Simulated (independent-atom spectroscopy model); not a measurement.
**Zr₅Ir₃: microprobe k-ratios**

Material: Zr₅Ir₃, density 11.089 g/cm³ (from a DFT-relaxed cell). k-ratios are calculated against notional pure-element standards by Monte Carlo with 8000 tracks; absorption is included, secondary fluorescence is not, and H to Be give no line.

Beam 5 keV at normal incidence, take-off angle 40°.

```
 line  mass share (%)  k-ratio  k / mass fraction  escaping fraction  mean depth (nm)
Zr Lα            44.2    0.501               1.13               0.96               24
Ir Mα            55.8    0.500               0.90               0.96               25
```

Run: 0.13 s of CPU time on 1 thread of Intel(R) Xeon(R) Processor @ 2.60GHz (shared host), peak memory 0.87 GiB. The time includes the standards where they had not yet been cached.
